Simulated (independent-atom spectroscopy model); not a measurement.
## NaHg₃: ion backscattering

Material: NaHg₃, density 10.565 g/cm³ (from a DFT-relaxed cell). Simulated ion backscattering from a thin film (Rutherford cross sections with L'Ecuyer screening, mean atomic weights, no energy loss or resonances); ideal resolution, and atoms about as light as the ion give no peak.

Conditions: 2 MeV ⁷Li ions, scattering angle 160°.

```
energy (keV)  assignment  relative intensity  kinematic factor  cross section (b/sr)
         588          Na                0.54            0.2941                 0.311
        1746          Hg               100.0            0.8731                  19.3
```
